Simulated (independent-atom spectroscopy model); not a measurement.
X-ray reflectivity of Cu / GaAs

Model calculation of the specular X-ray reflectivity by Parratt recursion with Névot-Croce roughness and Henke factors; no beam divergence or background; θ is the grazing angle of incidence, not 2θ. Photon energy 10000 eV; layers from the top.

| layer | density (g/cm³) | thickness (nm) | roughness of its top (nm) |
| --- | --- | --- | --- |
| Cu | 8.02 | 4.79 | 0.69 |
| GaAs | 5.32 | substrate | 0.69 |

```
θ (°)  log₁₀ R
  0.1    -0.04
 0.15    -0.06
  0.2    -0.10
 0.25    -0.33
  0.3    -0.69
 0.35    -0.95
  0.4    -1.18
 0.45    -1.42
  0.5    -1.68
 0.55    -1.94
  0.6    -2.24
 0.65    -2.56
  0.7    -2.90
 0.75    -3.27
  0.8    -3.58
 0.85    -3.73
  0.9    -3.74
 0.95    -3.73
    1    -3.74
 1.05    -3.79
  1.1    -3.87
 1.15    -3.99
  1.2    -4.15
 1.25    -4.34
  1.3    -4.56
 1.35    -4.82
  1.4    -5.12
 1.45    -5.44
  1.5    -5.74
 1.55    -5.92
  1.6    -5.96
 1.65    -5.96
  1.7    -5.96
 1.75    -6.01
  1.8    -6.09
 1.85    -6.21
  1.9    -6.36
 1.95    -6.55
    2    -6.77
 2.05    -7.03
  2.1    -7.33
 2.15    -7.66
  2.2    -8.01
 2.25    -8.30
  2.3    -8.46
 2.35    -8.50
  2.4    -8.52
 2.45    -8.57
  2.5    -8.66
 2.55    -8.79
  2.6    -8.95
```

The reflectivity stays below one half from 0.25° on. Away from its ends the grid shows no minima deeper than 0.02 in log₁₀ R, and log₁₀ R is -9.0 at 2.6°.
